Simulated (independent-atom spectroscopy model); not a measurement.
## X-ray reflectivity of In / GaAs

Simulated: specular X-ray reflectivity by Parratt recursion with Névot-Croce roughness and Henke factors; no beam divergence or background; θ is the grazing angle of incidence, not 2θ. Photon energy 6930.3 eV; layers from the top.

```tsv
layer	density (g/cm³)	thickness (nm)	roughness of its top (nm)
In	7.01	3	0.72
GaAs	5.32	substrate	0.77
```

| θ (°) | log₁₀ R |
| --- | --- |
| 0.1 | -0.03 |
| 0.15 | -0.04 |
| 0.2 | -0.06 |
| 0.25 | -0.08 |
| 0.3 | -0.11 |
| 0.35 | -0.21 |
| 0.4 | -0.81 |
| 0.45 | -1.13 |
| 0.5 | -1.36 |
| 0.55 | -1.55 |
| 0.6 | -1.71 |
| 0.65 | -1.86 |
| 0.7 | -2.00 |
| 0.75 | -2.13 |
| 0.8 | -2.26 |
| 0.85 | -2.39 |
| 0.9 | -2.52 |
| 0.95 | -2.65 |
| 1 | -2.77 |
| 1.05 | -2.90 |
| 1.1 | -3.04 |
| 1.15 | -3.17 |
| 1.2 | -3.31 |
| 1.25 | -3.45 |
| 1.3 | -3.59 |
| 1.35 | -3.73 |
| 1.4 | -3.88 |
| 1.45 | -4.03 |
| 1.5 | -4.18 |
| 1.55 | -4.33 |
| 1.6 | -4.48 |
| 1.65 | -4.62 |
| 1.7 | -4.76 |
| 1.75 | -4.89 |
| 1.8 | -5.01 |
| 1.85 | -5.12 |
| 1.9 | -5.22 |
| 1.95 | -5.31 |
| 2 | -5.40 |
| 2.05 | -5.48 |
| 2.1 | -5.56 |
| 2.15 | -5.64 |
| 2.2 | -5.72 |
| 2.25 | -5.80 |
| 2.3 | -5.89 |
| 2.35 | -5.98 |
| 2.4 | -6.07 |
| 2.45 | -6.17 |
| 2.5 | -6.28 |
| 2.55 | -6.39 |

The reflectivity stays below one half from 0.4° on. Away from its ends the grid shows no minima deeper than 0.02 in log₁₀ R, and log₁₀ R is -6.4 at 2.55°.
